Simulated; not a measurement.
Consider the following.

WC:
```yaml
crystal:
  lattice:
    - [0.00000, 2.16150, 2.16150]
    - [2.16150, 0.00000, 2.16150]
    - [2.16150, 2.16150, 0.00000]
  atoms:
    - { symbol: W, position: [0.00000, 0.00000, 0.00000] }
    - { symbol: C, position: [0.50000, 0.50000, 0.50000] }
```

This is the LDA-relaxed structure.

Problem. All from LDA in a plane-wave PAW code, unless another level is named. Estimate the highest zone-centre frequency.

Solution. 425 cm⁻¹.

Problem. What about the Debye temperature from the elastic constants?

Solution. 524 K.

Space group Fm-3m (rock salt). The workflow started from a Materials Project entry (that database holds measured and hypothetical structures alike); the Crystallography Open Database copy checked does not list it. It is not the phase usual at ambient conditions (space group No. 187). The LDA relaxation kept the symmetry of its start; whether a distortion lowers the energy is not shown. No spin polarisation was allowed. Its formation energy is positive at this level, so the cell may be metastable or incomplete. As this level gives no gap, shear constants depend on the k-mesh and smearing (Fermi–Dirac, 0.1 eV here). As this level gives no gap, phonon frequencies hold no LO–TO term and depend on the k-mesh and smearing (Fermi–Dirac, 0.1 eV here). Scalar-relativistic: spin–orbit coupling is off unless named, which matters more the heavier the elements.

Potentials: the earlier of the program's two PAW sets. The files were generated under PBE; for other functionals the program regenerates the frozen cores, and for LDA and PBEsol the local potential too.
